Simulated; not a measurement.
## Nb2Pd: rattling a relaxed structure

The calculation used an electronic-structure code, DFT PBE, scalar-relativistic, plane waves, PAW. Settings: cutoff 420 eV, Γ-centred mesh 10×10×10 on the computed 6-atom cell, Gaussian smearing of 0.10 eV; no spin polarisation.

The cell below (6 atoms, Fd-3m (No. 227)) is relaxed within its symmetry. It is a trial structure, and others of Nb2Pd can lie lower.

```
CELL_PARAMETERS angstrom
0.00000 3.76128 3.76128
3.76128 0.00000 3.76128
3.76128 3.76128 0.00000
ATOMIC_POSITIONS crystal
Nb 0.12500 0.12500 0.12500
Nb 0.62500 0.12500 0.12500
Nb 0.12500 0.12500 0.62500
Nb 0.12500 0.62500 0.12500
Pd 0.50000 0.50000 0.50000
Pd 0.75000 0.75000 0.75000
```

For the test it was strained at random by about 1.5 %, the atoms were moved at random (σ = 0.15 Å), and all was relaxed without symmetry on a coarse k mesh with 0.1 eV smearing.

For metals, differences of a few meV/atom aren't resolved.

Is the structure stable against such a distortion?

It returns to Fd-3m (No. 227), within 1 meV/atom of the start's energy. No instability shows in this cell, though one random start can't exclude a very soft mode.

Cost: 3 runs of about 3.7 core-minutes in all, on Intel Xeon 6975P-C (Granite Rapids) (shared hosts).